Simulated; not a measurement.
## Sr3AlN3: ⁸⁷Sr nuclear quadrupole resonance

Cell: a computed structure from the Materials Project (it need not be an observed phase), taken as it stands.

Space group P6_3/m (No. 176); a = 7.6614, c = 5.3959 Å, γ = 120.00°.

| site | Wyckoff | site symmetry | x | y | z |
| --- | --- | --- | --- | --- | --- |
| Sr | 6h | m.. | 0.9278 | 0.6406 | 0.2500 |
| Al | 2c | -6.. | 0.6667 | 0.3333 | 0.7500 |
| N | 6h | m.. | 0.8939 | 0.5895 | 0.7500 |

One atom of each set is listed.

All values are calculated (DFT, PBE, plane waves and PAW, scalar-relativistic, 420 eV cutoff, Γ-centred 4×4×5 k-points, Fermi–Dirac smearing 0.02 eV), not measured.

⁸⁷Sr: I = 9/2, Q = 305.0 mb (year-2017 value). Static lattice, zero field.

Task: The simulated lines lie at 3.45, 6.85, 10.3, 13.7 MHz. What are |C_Q|, η and |V_zz| at Sr?

Result: For I = 9/2 and η = 0 the lines are |C_Q|/24 times 1, 2, 3 and 4; η shifts the lowest up most. Here |C_Q| = 82.3 MHz, η = 0.03 and |V_zz| = 11.16 × 10²¹ V/m². The calculation gives V_zz positive; the lines don't show the sign. The site has 5 N at 2.55–2.83 Å.

Without spin–orbit coupling (the program notes it for Sr) the gradients can shift by some per cent, and by up to a factor of two, as the program warns. With a gap of 0.5 eV on this mesh, the gradients can still move by some per cent as the k-mesh gets denser.

Time and hardware: the run behind this (14 atoms in its input) needed 19 s (wall time) on one thread of Intel Xeon Platinum 8259CL (Skylake/Cascade Lake). The command was `dft run input.yaml --threads 1 --pin off --max-ram 2560MiB --backend cpu --events-out ev --progress --plain --runs-dir out`. The host was shared, so the time is rough. The program was a development build.
